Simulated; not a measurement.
Here is the system:

BaCu₂S₂:
```yaml
crystal:
  lattice:
    - [-1.95658, 1.95658, 6.31979]
    - [1.95658, -1.95658, 6.31979]
    - [1.95658, 1.95658, -6.31979]
  atoms:
    - { symbol: Ba, position: [0.00000, 0.00000, 0.00000] }
    - { symbol: Cu, position: [0.75000, 0.25000, 0.50000] }
    - { symbol: Cu, position: [0.25000, 0.75000, 0.50000] }
    - { symbol: S, position: [0.63911, 0.63911, 0.00000] }
    - { symbol: S, position: [0.36089, 0.36089, 0.00000] }
```

This is the PBE-relaxed structure. x, y and z are the axes in which the lattice vectors are written.

All from PBE (plane waves, PAW), unless another level is named. Give the band gap.

0.58 eV (direct).

What about the hole effective mass, band 1 of 2 at the edge?

1.5 along x, 6.4 along z (mₑ).

Give the weight of the valence-edge state by species (Voronoi cells).

Cu 50 %, S 47 %, Ba 3 %.

Give the valence-band maximum.

at Γ.

Space group I4/mmm. The first step of the workflow began from a Materials Project structure, measured or hypothetical; the Crystallography Open Database copy checked does not list it. COD files the formula under space group No. 33, 62, so this cell is another polymorph or a model. Whether it is the stable phase at ambient conditions was not checked. The PBE relaxation kept the symmetry of its start; whether a distortion lowers the energy is not shown. The run is not spin-polarised. Scalar-relativistic: spin–orbit coupling is off unless named, which matters more the heavier the elements.

Potentials: the later of the program's two PAW sets.
